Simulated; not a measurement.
The cell whose phonons are given is a generated cell of TiAl3: the first start was made by placing the elements on the sites of a structure type, and the end was not matched to a known phase here, so it may be hypothetical. Known forms of TiAl3 include space group No. 139.

Phonons of a relaxed structure of TiAl3 by density-functional perturbation theory (low response-accuracy setting, no LO–TO term) at Γ and zone-boundary points with q components 0 or ½ of the primitive reciprocal vectors. These are PBEsol (plane waves to 420 eV, PAW, scalar-relativistic) values and carry that method's errors. Γ-centred k-mesh 6×6×14, Fermi–Dirac smearing 0.05 eV. The values are rounded to 5 cm⁻¹; in metals and narrow-gap cells they move by 10 % and more with mesh and smearing.

```
CELL_PARAMETERS angstrom
      7.48282     0.00000     0.00000
     -3.74141     6.48031     0.00000
      0.00000     0.00000     2.85959
ATOMIC_POSITIONS crystal
  Al 0.31595 0.00000 0.00000
  Al 0.31595 0.31595 0.50000
  Al 0.00000 0.31595 0.00000
  Al 0.68405 0.00000 0.50000
  Al 0.68405 0.68405 0.00000
  Al 0.00000 0.68405 0.50000
  Ti 0.33333 0.66667 0.25000
  Ti 0.66667 0.33333 0.75000
```

Space group P6₃22 (No. 182).

| q | wavenumbers (cm⁻¹; i marks imaginary) |
|---|---|
| Γ | 175i, 145i, 135i (×2), 55i (×2), 0 (×3), 125 (×2), 160 (×2), 215 (×2), 220, 250 (×2), 275, 325 (×2), 350 (×2), 375 |
| M (½, 0, 0) | 135i, 130i, 100i, 90i, 55i, 40, 45, 65, 100, 115, 140 (×2), 150, 165, 180, 210, 250, 265, 275, 290, 310, 355, 370, 395 |
| A (0, 0, ½) | 90i (×2), 55i (×2), 130 (×2), 185 (×2), 190 (×2), 215 (×2), 245 (×4), 280 (×2), 305 (×2), 330 (×2), 400 (×2) |
| L (½, 0, ½) | 35i (×2), 90 (×2), 140 (×2), 160 (×2), 165 (×2), 225 (×2), 235 (×2), 250 (×2), 265 (×2), 315 (×2), 345 (×2), 380 (×2) |

It is dynamically unstable: imaginary modes at Γ (175i cm⁻¹), M (½, 0, 0) (135i cm⁻¹), A (0, 0, ½) (90i cm⁻¹), L (½, 0, ½) (35i cm⁻¹).

Following the mode at Γ: The pattern moves Al by 0.37, Ti by 1.00 (largest amplitude of each element, relative to the largest of all) and lowers the symmetry to P321 (No. 150) in a cell of 8 atoms. On relaxation it does not go back: it reaches P-62m (No. 189), 0.18 eV/atom below the parent; volume -3.4 %.

Space group P-62m (No. 189); a = 7.219 Å, b = 7.219 Å, c = 2.969 Å, α = 90.00°, β = 90.00°, γ = 120.00°

```
atom  site  symmetry       x       y       z
----  ----  --------  ------  ------  ------
Al      3f       m2m  0.0000  0.3750  0.0000
Al      3g       m2m  0.2444  0.2444  0.5000
Ti      2d      -6..  0.3333  0.6667  0.5000
```

Following the mode at M (½, 0, 0): The pattern moves Al by 0.49, Ti by 1.00 (largest amplitude of each element, relative to the largest of all) and lowers the symmetry to P2₁2₁2₁ (No. 19) in a cell of 16 atoms. On relaxation it does not go back: it reaches Pnma (No. 62), 0.23 eV/atom below the parent; volume -6.2 %.

Space group Pnma (No. 62); a = 7.242 Å, b = 2.860 Å, c = 12.553 Å, α = 90.00°, β = 90.00°, γ = 90.00°

```json
[
 {"atom": "Al", "site": "4c", "symmetry": ".m.", "x": "0.2372", "y": "0.7500", "z": "0.2049"},
 {"atom": "Al", "site": "4c", "symmetry": ".m.", "x": "0.4317", "y": "0.2500", "z": "0.3522"},
 {"atom": "Al", "site": "4c", "symmetry": ".m.", "x": "0.2299", "y": "0.2500", "z": "0.0116"},
 {"atom": "Ti", "site": "4c", "symmetry": ".m.", "x": "0.0499", "y": "0.2500", "z": "0.3733"}
]
```

No spin polarisation in the result. A magnetic state may lie lower.
